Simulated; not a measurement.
Consider the following.

MnSi:
```xyz
8
Lattice="4.5560 0.0000 0.0000 0.0000 4.5560 0.0000 0.0000 0.0000 4.5560" Properties=species:S:1:pos:R:3 pbc="T T T"
Mn     0.6336     0.6336     0.6336
Mn     1.6444     3.9224     2.9116
Mn     2.9116     1.6444     3.9224
Mn     3.9224     2.9116     1.6444
Si     3.8512     3.8512     3.8512
Si     2.9828     0.7048     1.5732
Si     1.5732     2.9828     0.7048
Si     0.7048     1.5732     2.9828
```
Starting moments (μB, in the order of the atoms Mn Mn Mn Mn Si Si Si Si): 2.3 2.3 2.3 2.3 -0.3 -0.3 -0.3 -0.3.

This is the r²SCAN-relaxed structure.

Question: All from r²SCAN (plane waves, PAW), unless another level is named. Give the electronic character.

Answer: metallic (no gap).

Question: And the formation energy from the elements (no fitted shifts)?

Answer: -32 kJ/mol of atoms.

Question: What about the density of states at the Fermi level?

Answer: 0.25 states/eV per atom (mean over ±0.08 eV).

Space group P2_13. The r²SCAN relaxation kept the symmetry of its start. Magnetic state: ferromagnetic, chosen from 4 collinear starts compared on coarse meshes (ties went to the first, and starts can fall back to one state), not a proven ground state. Textbook magnetic order: helical. Other orbital occupations within this spin state were not tried. For itinerant 3d metals, meta-GGAs of the SCAN family and hybrids are commonly reported to give too large moments. The references are the lowest solids computed at this level, not always the standard phases. The manganese reference at this level is an antiferromagnetic Cmcm phase, not α-Mn (plain r²SCAN puts it about 0.13 eV/atom below the α-Mn state found).

Potentials: the later of the program's two PAW sets.
